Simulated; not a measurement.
Sr$_{2}$FeH$_{6}$ in space group Fm-3m (No. 225; Sr on 8c, Fe on 4a, H on 24e) at seven volumes, plane-wave PAW LDA, cubic cell held fixed and atoms relaxed at each. One row is withheld.

```csv
V (Å³/atom),P (GPa)
9.675,6.69
9.994,4.12
10.313,1.90
10.632,0.00
10.951,-1.64
11.270,-3.06
11.589,?
```

Problem. Fit the shown pressures and predict the withheld one.

Solution. P = (3/2)B₀(x^(7/2) − x^(5/2))[1 + (3/4)(B′ − 4)(x − 1)] with x = (V₀/V)^(2/3). Least squares on the six rows gives V₀ = 10.632 Å³/atom, B₀ = 58.9 GPa, B′ = 3.95. At V = 11.589, x = 0.9442 and P = -4.28 GPa. The run itself gave -4.28 GPa.

The first step of the workflow began from a Materials Project structure, measured or hypothetical; the Crystallography Open Database copy checked does not list it. Whether it is the stable phase at ambient conditions was not checked. The cell was relaxed with LDA under the symmetry of its start; phonons on a q-mesh show no instability. The run is not spin-polarised.

Potentials: the later of the program's two PAW sets.
